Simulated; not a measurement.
**YbC (WC-type structure)**

Level of theory: DFT, PBE, scalar-relativistic, collinear spin; plane waves to 420 eV with PAW datasets, 12×12×10 k-mesh, Gaussian smearing of 0.05 eV; PAW files: the program's generated set soft_2.

```yaml
crystal:
  lattice:
    - [3.43017, 0.00000, 0.00000]
    - [-1.71509, 2.97062, 0.00000]
    - [0.00000, 0.00000, 3.09850]
  atoms:
    - { symbol: Yb, position: [0.00000, 0.00000, 0.00000] }
    - { symbol: C, position: [0.66667, 0.33333, 0.50000] }
```

The cell came from substitution into a structure type; no database entry of this phase was matched, which doesn't show that none exists.

Magnetic state: non-magnetic, site spin moments none.

The run above is the reference. The same cell was run again with other input settings; several of them aren't fit for production, so the rows show the settings' effect and aren't properties of the material.

| keys changed | outcome | ΔE (meV/atom) | P (GPa) | gap on the mesh (eV) | cell moment (μB) | largest force component (eV/Å) | SCF iterations | rough core-seconds | new warnings |
| --- | --- | --- | --- | --- | --- | --- | --- | --- | --- |
| none (reference) | converged | 0.0 | 0.0 | metal | 0.00 | 0.000 | – | – | – |
| scf.occupations.width: 0.05 → null; scf.occupations.method: "gaussian" → "tetrahedron_uncorrected"; hamiltonian.hubbard: {"sites": [{"species": "Yb", "l": "f", "u_eff": 1.0}], "double_counting": "amf"}; kpoints.mp_grid.grid: [12, 12, 10] → [10, 10, 8] | converged | – | 0.2 | metal | 0.27 | 0.000 | 28 | 40 | band table not solved further; filled band counts differ across k points |
| scf.mixing.algorithm: "broyden"; scf.mixing.beta: 0.5; scf.mixing.ndim: 8 | converged | -0.6 | 0.0 | metal | 0.20 | 0.000 | 20 | 30 | given moment on shells |
| hamiltonian.xc: "pbe" → "lda" | converged | – | -8.4 | metal | 0.14 | 0.000 | 15 | 26 | given moment on shells |

ΔE is the energy with the smearing extrapolated to zero. It is left out where the change alters the Hamiltonian or the spin treatment. The varied runs start from atomic densities (corrected by the program's trained start where that serves), with the default search for lower states unless a row changes it.

(1) What happens with these changes: scf.convergence.dr2_threshold: 1e-05; scf.occupations.method: "gaussian" → "cold"; scf.occupations.width: 0.05 → 0.15?

(2) What happens with these changes: scf.convergence.dr2_threshold: 1e-08?

Answers:

(1) outcome converged, ΔE (meV/atom) -0.1, P (GPa) -0.1, gap on the mesh (eV) metal, cell moment (μB) 0.00, largest force component (eV/Å) 0.000, SCF iterations 22, rough core-seconds 40, new warnings force scf threshold loose; given moment on shells; stress scf threshold loose.

(2) outcome converged, ΔE (meV/atom) -0.6, P (GPa) 0.0, gap on the mesh (eV) metal, cell moment (μB) 0.20, largest force component (eV/Å) 0.000, SCF iterations 17, rough core-seconds 30, new warnings given moment on shells; stress scf threshold loose.

The runs with «scf.convergence.dr2_threshold: 1e-08» and «scf.mixing.algorithm: "broyden"; scf.mixing.beta: 0.5; scf.mixing.ndim: 8» ended lower with another moment: a lower state was reached, so the reference isn't the lowest, and the change is not the setting's own effect.

4 further runs (cut off, refused for memory, with changed atoms or starts, or in doubt) are left out.

Of the reference: Without a U the 4f levels of Yb lie too near the Fermi level, so their share of the states there, and what hangs on it, is overstated. Scalar-relativistic only: spin–orbit splittings of the heavy atoms' levels are missing. The run wasn't fully tested for a lower electronic state.

Hardware for the timed runs behind this: 2 threads of Arm Neoverse V2. The hosts were shared with other jobs. The program was a development build.
